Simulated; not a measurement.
Input file for the program:

Input:
```yaml
crystal:
  lattice:
    - [9.78551, 0.0, 0.0]
    - [0.0, 9.78551, 0.0]
    - [0.0, 0.0, 5.07539]
  atoms:
    - { symbol: W, position: [0.46547, 0.87179, 0.0] }
    - { symbol: W, position: [0.53453, 0.12821, 0.0] }
    - { symbol: W, position: [0.62821, 0.96547, 0.5] }
    - { symbol: W, position: [0.37179, 0.03453, 0.5] }
    - { symbol: W, position: [0.96547, 0.62821, 0.5] }
    - { symbol: W, position: [0.03453, 0.37179, 0.5] }
    - { symbol: W, position: [0.12821, 0.53453, 0.0] }
    - { symbol: W, position: [0.87179, 0.46547, 0.0] }
    - { symbol: W, position: [0.76068, 0.43244, 0.5] }
    - { symbol: W, position: [0.23932, 0.56756, 0.5] }
    - { symbol: W, position: [0.06756, 0.26068, 0.0] }
    - { symbol: W, position: [0.93244, 0.73932, 0.0] }
    - { symbol: W, position: [0.26068, 0.06756, 0.0] }
    - { symbol: W, position: [0.73932, 0.93244, 0.0] }
    - { symbol: W, position: [0.56756, 0.23932, 0.5] }
    - { symbol: W, position: [0.43244, 0.76068, 0.5] }
    - { symbol: W, position: [0.81879, 0.18121, 0.74933] }
    - { symbol: W, position: [0.18121, 0.81879, 0.25067] }
    - { symbol: W, position: [0.31879, 0.31879, 0.24933] }
    - { symbol: W, position: [0.68121, 0.68121, 0.75067] }
    - { symbol: W, position: [0.18121, 0.81879, 0.74933] }
    - { symbol: W, position: [0.81879, 0.18121, 0.25067] }
    - { symbol: W, position: [0.68121, 0.68121, 0.24933] }
    - { symbol: W, position: [0.31879, 0.31879, 0.75067] }
    - { symbol: W, position: [0.39497, 0.60503, 0.0] }
    - { symbol: W, position: [0.60503, 0.39497, 0.0] }
    - { symbol: W, position: [0.89497, 0.89497, 0.5] }
    - { symbol: W, position: [0.10503, 0.10503, 0.5] }
    - { symbol: W, position: [0.0, 0.0, 0.0] }
    - { symbol: W, position: [0.5, 0.5, 0.5] }
kpoints:
  mp_grid: { grid: [4, 4, 7] }
basis: { xc_grid: 2 }
hamiltonian:
  xc: pbe
  pseudopotentials: { kind: paw }
scf:
  occupations: { method: gaussian, width: 0.1 }
relax:
  f_tol: 0.02
  max_steps: 150
  cell: {}
output: { eigenvalues: true }
```

Output (shortened):

```
Pseudopotential: W, paw, valence charge 14
Functional definition: PBE
Crystal: 30 atoms, lattice volume = 486.000 Å³
Basis set: ecut = 420 eV, 9581 PW (Γ), exchange–correlation on 144×144×72 points (8 copies of the dense FFT grid, shifted against one another)
Bands: 252, of which v1, the nominal top of the filled ones, is band 210 counted from 1 (209 counted from 0)
Symmetry: 16 space group operations
Space group: P42/mnm (ITA 136), of the structure as read, at distance tolerance 7.9e-5 Å
k-points: 24 of 112
SCF 1 converged in 6 iterations: F = -311539.136910 eV  dr2 = 6.70e-8
relax step   1: F+E_penalty+E_count = -311539.13690988 eV  Δ(F+E_penalty+E_count) = +0.000e0 eV  max|allowed force component| = 3.294e-1 eV/Å  Δτ_max = 0.0000 Å  P = +4.248 GPa  Ω = 486.000 Å³  (6 SCF iters, dr2 threshold 1.00e-7 eV, accepted)
Crystal: 30 atoms, lattice volume = 513.363 Å³
Basis set: ecut = 420 eV, 10029 PW (Γ), exchange–correlation on 144×144×72 points (8 copies of the dense FFT grid, shifted against one another)
SCF 2 converged in 6 iterations: F = -311538.249742 eV  dr2 = 6.19e-7
relax step   2: F+E_penalty+E_count = -311538.24974191 eV  Δ(F+E_penalty+E_count) = +8.872e-1 eV  max|allowed force component| = 7.038e-1 eV/Å  Δτ_max = 0.1522 Å  P = -10.305 GPa  Ω = 513.363 Å³  energy of the carried Pulay correction = -1.221e-2 eV  (6 SCF …
Crystal: 30 atoms, lattice volume = 493.438 Å³
Basis set: ecut = 420 eV, 9709 PW (Γ), exchange–correlation on 144×144×72 points (8 copies of the dense FFT grid, shifted against one another)
SCF 3 converged in 9 iterations: F = -311539.487025 eV  dr2 = 6.80e-12
relax step   3: F+E_penalty+E_count = -311539.48702504 eV  Δ(F+E_penalty+E_count) = -3.501e-1 eV  max|allowed force component| = 7.811e-2 eV/Å  Δτ_max = 0.0661 Å  P = -0.387 GPa  Ω = 493.438 Å³  energy of the carried Pulay correction = -3.387e-3 eV  (9 SCF iters, accepted)
Crystal: 30 atoms, lattice volume = 492.936 Å³
Basis set: ecut = 420 eV, 9701 PW (Γ), exchange–correlation on 144×144×72 points (8 copies of the dense FFT grid, shifted against one another)
SCF 4 converged in 6 iterations: F = -311539.495482 eV  dr2 = 3.41e-9
relax step   4: F+E_penalty+E_count = -311539.49548214 eV  Δ(F+E_penalty+E_count) = -8.457e-3 eV  max|allowed force component| = 2.505e-2 eV/Å  Δτ_max = 0.0072 Å  P = -0.082 GPa  Ω = 492.936 Å³  energy of the carried Pulay correction = -3.160e-3 eV  (6 SCF …
Crystal: 30 atoms, lattice volume = 492.805 Å³
Basis set: ecut = 420 eV, 9685 PW (Γ), exchange–correlation on 144×144×72 points (8 copies of the dense FFT grid, shifted against one another)
SCF 5 converged in 6 iterations: F = -311539.496649 eV  dr2 = 1.12e-9
relax step   5: F+E_penalty+E_count = -311539.49664909 eV  Δ(F+E_penalty+E_count) = -1.167e-3 eV  max|allowed force component| = 9.719e-3 eV/Å  Δτ_max = 0.0043 Å  P = +0.004 GPa  Ω = 492.805 Å³  energy of the carried Pulay correction = -3.100e-3 eV  (6 SCF …
Crystal: 30 atoms, lattice volume = 492.805 Å³
SCF 6 converged in 8 iterations: F = -311539.499780 eV  dr2 = 1.53e-15
relax step   6: F+E_penalty+E_count = -311539.49977954 eV  Δ(F+E_penalty+E_count) = -3.130e-3 eV  max|allowed force component| = 9.716e-3 eV/Å  Δτ_max = 0.0000 Å  P = +0.003 GPa  Ω = 492.805 Å³  stress off target by 6.11e-3 GPa  SCF on the basis re-selected …
SCF converged after 8 iterations
Stability not checked: this state was not tested for a lower state beside it, because too few of the mixer's solves of this state at the end of the SCF gave a …
Free energy (F): -311539.499780 eV
Harris-Foulkes:  -311539.499780 eV  (|F-HF|=1.16e-10)
Internal energy: -311539.384843 eV  (E = F + TS)
E sigma→0 (E₀):  -311539.442311 eV
Entropy (-TS):   -0.114936 eV (-3.831 meV/atom)
Fermi energy:    21.484915 eV
--- Per-component energies (eV) ---
  E_band       = -2803.398468
  E_kinetic    = 13474.035545
  E_local      = -19006.069691  (includes V_loc(G=0)·N_el)
  E_nonlocal   = 13.333598
  E_hartree    = 6806.011710
  E_xc         = -7998.699800
  E_vxc        = -7151.135375  (∫ρ·V_xc dr)
  E_paw        = -256871.943852  (= ΣΔE_a)
  E_vpaw       = -3745.584162  (= ΣTr[D̂ρ^β])
  E_aug_tail   = -0.001805  (compensation charges beyond the density's cutoff)
  E_ewald      = -47956.050549
  E_smearing   = -0.114936  (= −TS)
  E_closure    =  0.000000  (closes the sum)
  Σ components = -311539.499780   (vs F -311539.499780, Δ=0.00e0)
--- Forces (eV/Å), atoms counted from 1 ---
  atom   1  W      0.00447387     0.00039946     0.00000000
  atom   2  W     -0.00447387    -0.00039946     0.00000000
  atom   3  W     -0.00039946     0.00447387     0.00000000
  atom   4  W      0.00039946    -0.00447387     0.00000000
  atom   5  W      0.00447387    -0.00039946     0.00000000
  atom   6  W     -0.00447387     0.00039946     0.00000000
  atom   7  W     -0.00039946    -0.00447387     0.00000000
  atom   8  W      0.00039946     0.00447387     0.00000000
  atom   9  W     -0.00550285    -0.00971635     0.00000000
  atom  10  W      0.00550285     0.00971635     0.00000000
  atom  11  W      0.00971635    -0.00550285     0.00000000
  atom  12  W     -0.00971635     0.00550285     0.00000000
  atom  13  W     -0.00550285     0.00971635     0.00000000
  atom  14  W      0.00550285    -0.00971635     0.00000000
  atom  15  W      0.00971635     0.00550285     0.00000000
  atom  16  W     -0.00971635    -0.00550285     0.00000000
  atom  17  W     -0.00420967     0.00420967     0.00827719
  atom  18  W      0.00420967    -0.00420967    -0.00827719
  atom  19  W     -0.00420967    -0.00420967     0.00827719
  atom  20  W      0.00420967     0.00420967    -0.00827719
  atom  21  W      0.00420967    -0.00420967     0.00827719
  atom  22  W     -0.00420967     0.00420967    -0.00827719
  atom  23  W      0.00420967     0.00420967     0.00827719
  atom  24  W     -0.00420967    -0.00420967    -0.00827719
  atom  25  W     -0.00115789     0.00115789     0.00000000
  atom  26  W      0.00115789    -0.00115789     0.00000000
  atom  27  W     -0.00115789    -0.00115789     0.00000000
  atom  28  W      0.00115789     0.00115789     0.00000000
  atom  29  W      0.00000000     0.00000000     0.00000000
  atom  30  W      0.00000000     0.00000000     0.00000000
  max |Σ_I F_I| component: 3.47e-18 eV/Å
--- Stress (GPa, compression-positive) ---
        0.006110       0.000000       0.000000
        0.000000       0.006110       0.000000
        0.000000       0.000000      -0.004299
  P = ⅓ Tr σ = 0.0026 GPa (0.026 kbar)
--- Band table (eV; the first three rows and the last of 24) ---
  k-point 0: bands = ["-52.5970", "-52.5959", "-52.5714", "-52.5714", "-52.4528", "-52.4484", "-52.4484", "-52.4463", "-52.3545", "-52.3495", "-52.3303", "-52.3283", "-52.3177", "-52.3177", "-52.3177", "-52.3177", "-52.2945", "-52.2945", "-52.2924", …
  k-point 1: bands = ["-52.5967", "-52.5957", "-52.5713", "-52.5713", "-52.4465", "-52.4420", "-52.4420", "-52.4400", "-52.3530", "-52.3481", "-52.3312", "-52.3307", "-52.3243", "-52.3243", "-52.3241", "-52.3230", "-52.2941", "-52.2941", "-52.2920", …
  k-point 2: bands = ["-52.5960", "-52.5953", "-52.5711", "-52.5711", "-52.4286", "-52.4243", "-52.4243", "-52.4224", "-52.3491", "-52.3461", "-52.3445", "-52.3426", "-52.3426", "-52.3418", "-52.3339", "-52.3292", "-52.2931", "-52.2931", "-52.2911", …
  k-point 23: bands = ["-52.5949", "-52.5949", "-52.5714", "-52.5714", "-52.3996", "-52.3996", "-52.3992", "-52.3992", "-52.3695", "-52.3695", "-52.3691", "-52.3691", "-52.3415", "-52.3415", "-52.3355", "-52.3355", "-52.2928", "-52.2928", "-52.2902", …
--- Relaxed structure (5 steps of the walk, 4 accepted, 1 SCFs on fresh bases) ---
  F+E_penalty+E_count = -311539.49977954 eV   max|allowed force component| = 9.716e-3 eV/Å   (the final SCF, on the basis selected at the relaxed cell)
  cell:  # Å, volume = 492.8049 Å³
    - [9.793069141006292, 0.0, 0.0]
    - [0.0, 9.793069141006292, 0.0]
    - [0.0, 0.0, 5.138511719057403]
  atoms:
    - { symbol: W, position: [0.4661030371380036, 0.8694192353806175, 0.0] }
    - { symbol: W, position: [0.5338969628619963, 0.13058076461938234, 0.0] }
    - { symbol: W, position: [0.6305807646193824, 0.9661030371380037, 0.5] }
    - { symbol: W, position: [0.36941923538061766, 0.03389696286199634, 0.5] }
    - { symbol: W, position: [0.9661030371380037, 0.6305807646193824, 0.5] }
    - { symbol: W, position: [0.03389696286199634, 0.36941923538061766, 0.5] }
    - { symbol: W, position: [0.13058076461938234, 0.5338969628619963, 0.0] }
    - { symbol: W, position: [0.8694192353806175, 0.4661030371380036, 0.0] }
    - { symbol: W, position: [0.7586310210586836, 0.43762113474224446, 0.5] }
    - { symbol: W, position: [0.2413689789413164, 0.5623788652577555, 0.5] }
    - { symbol: W, position: [0.06237886525775547, 0.25863102105868363, 0.0] }
    - { symbol: W, position: [0.9376211347422445, 0.7413689789413163, 0.0] }
    - { symbol: W, position: [0.25863102105868363, 0.06237886525775547, 0.0] }
    - { symbol: W, position: [0.7413689789413163, 0.9376211347422445, 0.0] }
    - { symbol: W, position: [0.5623788652577555, 0.2413689789413164, 0.5] }
    - { symbol: W, position: [0.43762113474224446, 0.7586310210586836, 0.5] }
    - { symbol: W, position: [0.813569301516285, 0.18643069848371513, 0.7486520215977956] }
    - { symbol: W, position: [0.18643069848371513, 0.813569301516285, 0.25134797840220446] }
    - { symbol: W, position: [0.31356930151628487, 0.31356930151628487, 0.2486520215977955] }
    - { symbol: W, position: [0.686430698483715, 0.686430698483715, 0.7513479784022044] }
    - { symbol: W, position: [0.18643069848371513, 0.813569301516285, 0.7486520215977956] }
    - { symbol: W, position: [0.813569301516285, 0.18643069848371513, 0.25134797840220446] }
    - { symbol: W, position: [0.686430698483715, 0.686430698483715, 0.2486520215977955] }
    - { symbol: W, position: [0.31356930151628487, 0.31356930151628487, 0.7513479784022044] }
    - { symbol: W, position: [0.3995863548492905, 0.6004136451507094, 0.0] }
    - { symbol: W, position: [0.6004136451507094, 0.3995863548492905, 0.0] }
    - { symbol: W, position: [0.8995863548492904, 0.8995863548492904, 0.5] }
    - { symbol: W, position: [0.1004136451507095, 0.1004136451507095, 0.5] }
    - { symbol: W, position: [0.0, 0.0, 0.0] }
    - { symbol: W, position: [0.5, 0.5, 0.5] }
```

Cost: around 15 core-minutes (rough) on shared cores.

Space group P4_2/mnm. The start of the workflow was typed in or built on a structure type; neither database checked (COD, Materials Project) lists it. It is not the phase usual at ambient conditions (space group No. 229). The PBE relaxation kept the symmetry of its start; its stability against distortions is not shown here. No spin polarisation was allowed. Scalar-relativistic: spin–orbit coupling is off unless named, which matters more the heavier the elements.

Potentials: the later of the program's two PAW sets.

The program is a plane-wave DFT code.
